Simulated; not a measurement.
MgF2:
```yaml
crystal:
  lattice:
    - [3.06370, 0.00000, 0.00000]
    - [-1.53185, 2.65324, 0.00000]
    - [0.00000, 0.00000, 4.38077]
  atoms:
    - { symbol: Mg, position: [0.00000, 0.00000, 0.00000] }
    - { symbol: F, position: [0.33333, 0.66667, 0.21287] }
    - { symbol: F, position: [0.66667, 0.33333, 0.78713] }
```

Relaxed with r²SCAN+D4.

Q: Give charges and volumes of the independent atoms from Bader basins, r²SCAN+D4 in a plane-wave PAW code.

A: 

```
atom  Bader charge (e)  Bader volume (Å³)
----  ----------------  -----------------
Mg1              +1.79                4.6
F2               -0.90               15.5
```

Space group P-3m1 (CdI2 type). The start of the workflow was typed in or built on a structure type; neither database checked (COD, Materials Project) lists it. It is not the phase usual at ambient conditions (space group No. 136). The cell was relaxed with r²SCAN+D4 under the symmetry of its start; its stability against distortions is not shown here.

Potentials: the earlier of the program's two PAW sets. The files were generated under PBE; for other functionals the program regenerates the frozen cores, and for LDA and PBEsol the local potential too.
